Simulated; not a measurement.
**V$_{2}$SiN: computed property card**

V$_{2}$SiN:
```
CELL_PARAMETERS angstrom
      2.89278     0.00000     0.00000
     -1.44639     2.50522     0.00000
      0.00000     0.00000    12.00839
ATOMIC_POSITIONS crystal
  V  0.66667 0.33333 0.58936
  V  0.33333 0.66667 0.41064
  V  0.33333 0.66667 0.08936
  V  0.66667 0.33333 0.91064
  Si 0.66667 0.33333 0.25000
  Si 0.33333 0.66667 0.75000
  N  0.00000 0.00000 0.50000
  N  0.00000 0.00000 0.00000
```

Space group P6_3/mmc (No. 194); conventional cell a = b = 2.893 Å, c = 12.008 Å, α = β = 90.00°, γ = 120.00°.

Method: plane-wave PAW PBEsol. Geometry: relaxed at this level of theory. Other levels are named where they apply.

Cell and energy:

- Volume per atom: 10.88 Å³
- Density: 5.49 g/cm³
- Formation energy from the elements (no fitted shifts): -0.91 eV/atom

Electronic structure:

- Electronic character: metallic (no gap)
- Density of states at the Fermi level: 0.98 states/eV per atom (mean over ±0.08 eV)

Magnetism:

Magnetic order: non-magnetic (starting moments vanished)

Mechanics:

Bulk modulus (Birch–Murnaghan fit): 218 GPa
Pressure derivative B′: 4.1
Elastic constants (relaxed ions, GPa): C11 = 315, C12 = 144, C13 = 181, C33 = 371, C44 = 152
Mechanical stability: stable (all eigenvalues of C positive)
Hill bulk and shear moduli: 222 and 106 GPa
Young's modulus: 274 GPa
Poisson's ratio: 0.29
Debye temperature from the elastic constants: 659 K

Phonons:

Highest zone-centre frequency: 613 cm⁻¹
Zone-centre stability: no imaginary mode at Γ

The start of the workflow was typed in or built on a structure type; neither database checked (COD, Materials Project) lists it. Whether it is the stable phase at ambient conditions was not checked. The cell was relaxed with PBEsol under the symmetry of its start. The workflow began spin-polarised and lost its moments. As this level gives no gap, shear constants depend on the k-mesh and smearing (Fermi–Dirac, 0.1 eV here). As this level gives no gap, phonon frequencies hold no LO–TO term and depend on the k-mesh and smearing (Fermi–Dirac, 0.1 eV here). On the denser mesh and wider smearing of the elastic run this cell carries a stress of 0.4 GPa. The references are the lowest solids computed at this level, not always the standard phases (solids in place of the gases).

Potentials: the later of the program's two PAW sets.
